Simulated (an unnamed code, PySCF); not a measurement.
Q: Find candidates with dipole moment 0.1 to 0.15 D (PBE/def2-TZVPD, PySCF); atomisation energy 210 to 300 kcal/mol (CCSD(T)/CBS(cc-pV(T+d)Z,cc-pV(Q+d)Z) + [CCSDT(Q) - CCSD(T)]/cc-pV(D+d)Z + core + X2C, the unnamed code); mean static polarisability 49 to 65 bohr³ (B3LYP/def2-TZVPD, PySCF).

A: One answer among several that fit: 

```json
[
 {"substance": "CCl3 (SMILES Cl[C](Cl)Cl, multiplicity 2)", "dipole moment": "0.13 D", "atomisation energy": "245.3 kcal/mol", "mean static polarisability": "57.7 bohr³", "conditions": "gas phase, geometry B3LYP-D3(BJ)/def2-SVP; electronic, to ground-state atoms. No spin-orbit coupling; gas phase, geometry PBE0-D3(BJ)/def2-SVP"}
]
```

Stability and synthesis are not judged here.
